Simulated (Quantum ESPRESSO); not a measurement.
Field gradients of CsPbClF$_{2}$ from a PBE PAW density (pw.x of a modified build of Quantum ESPRESSO, JTH datasets) with the all-electron reconstruction of Petrilli and co-workers. The input of pw.x:

```
&CONTROL
  calculation = 'scf'
  prefix = 'x'
  pseudo_dir = './pseudo'
  outdir = './out'
  tprnfor = .true.
/
&SYSTEM
  ibrav = 0
  nat = 5
  ntyp = 4
  ecutwfc = 50
  ecutrho = 200
  occupations = 'fixed'
  nbnd = 26
/
&ELECTRONS
  conv_thr = 1e-11
/
ATOMIC_SPECIES
Cs 132.905 Cs.GGA_PBE-JTH.UPF
Pb 207.200 Pb.GGA_PBE-JTH.UPF
Cl 35.450 Cl.GGA_PBE-JTH.UPF
F 18.998 F.GGA_PBE-JTH.UPF
CELL_PARAMETERS angstrom
    4.914534508000     0.000000000000     0.000000000000
    0.000000000000     5.799173294000     0.000000000000
    0.000000000000     0.000000000000     4.914534508000
ATOMIC_POSITIONS crystal
Cs     0.500000000000     0.500000000000     0.500000000000
Pb     0.000000000000     0.000000000000     0.000000000000
Cl     0.000000000000     0.500000000000     0.000000000000
F      0.500000000000     0.000000000000     0.000000000000
F      0.000000000000     0.000000000000     0.500000000000
K_POINTS automatic
5 5 5 0 0 0
```
The cell was made here from a computed Materials Project entry: one of 3 F replaced by Cl, cell and atoms relaxed (PBE without dispersion, pw.x of Quantum ESPRESSO, symmetry kept). The parent is CsPbF3 in Pm-3m; whether this form has been observed was not checked. The swapped cell is a model, not a known phase. Stability against distortions was not tested.

Vzz is the sum of three terms, each taken along its main axis: the smooth valence density, the ions (nucleus and frozen core) with the augmentation charges of all other spheres, and the all-electron minus smooth density in the atom's own sphere. The split hangs on the datasets.  Cores are frozen. Against all-electron runs on small test molecules, this scheme's |Vzz| missed by −3 to −9 % on Cl, −6 to +4 % (−29 % in KF) on F. Cs, Pb had no test against all-electron runs. Spin–orbit coupling is left out, a limit on Cs, Pb.

```
site            smooth valence density  ions and other spheres  own sphere  Vzz (a.u.)
--------------  ----------------------  ----------------------  ----------  ----------
Cs (atom 1)                      0.027                  -0.027  (withheld)  (withheld)
Pb (atom 2)                      0.056                  -0.051  (withheld)  (withheld)
Cl (atom 3)                     -0.034                   0.089  (withheld)  (withheld)
F (atoms 4, 5)                  -0.109                   0.222  (withheld)  (withheld)
```

Problem. What belongs in the gaps?

Solution. 
- Cs (atom 1), own sphere: 0.403
- Cs (atom 1), Vzz (a.u.): 0.403
- Pb (atom 2), own sphere: 0.129
- Pb (atom 2), Vzz (a.u.): 0.135
- Cl (atom 3), own sphere: 0.617
- Cl (atom 3), Vzz (a.u.): 0.672
- F (atoms 4, 5), own sphere: 0.492
- F (atoms 4, 5), Vzz (a.u.): 0.605
